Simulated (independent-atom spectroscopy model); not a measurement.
# Electron backscattering and penetration of ZnAg₂SnS₄

Material: ZnAg₂SnS₄, density 4.634 g/cm³ (from a DFT-relaxed cell). Monte Carlo simulation with 6000 electron tracks, free-atom Dirac elastic cross sections and the Joy-Luo stopping power; no straggling, secondaries or channelling.

Input settings:

```yaml
task: "sem"
elements: ["Zn", "Ag", "Sn", "S"]
counts: [1, 2, 1, 4]
density: 4.634   # g/cm^3
beam_energy: [5, 20, 25]   # keV
tilt: 0   # deg
```

Beam tilt 0° from the normal.

```csv
beam (keV),backscatter coefficient,mean exit energy / beam energy,depth holding 99 % of tracks (nm),median deposition depth (nm),radius holding 90 % of exits (nm)
5,0.33,0.70,220,66,110
20,0.34,0.70,2000,610,1100
25,0.35,0.70,2900,860,1600
```

Run: 1.7 s of CPU time on 1 thread of Intel(R) Xeon(R) Processor @ 2.60GHz (shared host), peak memory 0.87 GiB.
